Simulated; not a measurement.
A: BAs (zinc blende), a = b = c = 4.768 Å, α = β = γ = 90.00°
B: Cu (fcc, Cu type), a = b = c = 3.564 Å, α = β = γ = 90.00°
C: hypothetical Ag$_{2}$S (anti-fluorite), a = b = c = 6.0899 Å, α = β = γ = 90.00°

Scan: energy against volume (even scaling of the relaxed cell, symmetry kept). All come from one method, each on a k mesh of its own. Ag2S was placed on the fluorite prototype; in this space group it isn't among the measured cells at hand, so it is a hypothetical phase, unless it forms under other conditions; the measured ambient cells at hand have space group No. 14. All were relaxed with their symmetry unable to fall. At this level the bands of Ag2S touch or barely overlap. Cu is run without spin polarisation.

Task: Order them by bulk modulus (fitted) (lowest first) at the level PBEsol (plane waves to 420 eV, PAW, scalar-relativistic).

Result: C (82.1 GPa), A (140 GPa), B (168 GPa)

(Under strain, the slope of the energy per volume gives the stress and its curvature an elastic modulus.)
